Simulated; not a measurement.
A starting guess for BeS:

```yaml
crystal:
  lattice:
    - [2.66211, 0.00000, 0.00000]
    - [0.00000, 2.66211, 0.00000]
    - [0.00000, 0.00000, 2.66211]
  atoms:
    - { symbol: Be, position: [0.00000, 0.00000, 0.00000] }
    - { symbol: S, position: [0.50000, 0.50000, 0.50000] }
```

Task: What pressure does plane-wave PAW PBEsol find here?

Result: 33.6 GPa.

Task: Cell and atoms are relaxed under the start's symmetry. What changes?

Result: The volume grows by 27.5 % and the energy changes by -236 meV/atom; space group Pm-3m. Structure at the end of this first relaxation, on a coarse k-mesh:
```yaml
crystal:
  lattice:
    - [2.88651, 0.00000, 0.00000]
    - [0.00000, 2.88651, 0.00000]
    - [0.00000, 0.00000, 2.88651]
  atoms:
    - { symbol: Be, position: [0.00000, 0.00000, 0.00000] }
    - { symbol: S, position: [0.50000, 0.50000, 0.50000] }
```

The cell is a constructed one: a structure type filled with these elements; neither database checked (COD, Materials Project) lists it. COD files the formula under space group No. 216. Its standing as an ambient phase is unchecked. Symmetry was held in the PBEsol relaxation. At this level the phase is dynamically unstable (imaginary phonons).

Potentials: the later of the program's two PAW sets.
